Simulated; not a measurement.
According to HSE06 (plane waves, PAW), CsCl in the rock salt structure (Fm-3m) relaxes to a = 7.040 Å. Cs has 6 nearest neighbours from 3.52 Å (octahedral); Cl has 6 nearest neighbours from 3.52 Å (octahedral).

It is gapped at this level: 6.13 eV (smallest direct gap 6.15 eV). The valence maximum lies at X and the conduction minimum at Γ. Gap from HSE06 with spin–orbit coupling: 6.04 eV (at the special points and the edges found without it).

An equation-of-state fit gives a bulk modulus of 129 kbar. Bader charges are Cs +0.86, Cl -0.86 e.

The first step of the workflow began from a Materials Project structure, measured or hypothetical; the Crystallography Open Database files this formula in space group No. 225, but the cells were not matched. It is not the phase usual at ambient conditions (space group No. 221). The cell was relaxed with HSE06 under the symmetry of its start; whether a distortion lowers the energy is not shown. The hybrid was solved on a coarse mesh, the path and, where they were found, the r²SCAN edge points; its band edges are the extreme levels among these. Scalar-relativistic: spin–orbit coupling is off unless named, which matters more the heavier the elements.

Potentials: the earlier of the program's two PAW sets. The files were generated under PBE; for other functionals the program regenerates the frozen cores, and for LDA and PBEsol the local potential too.
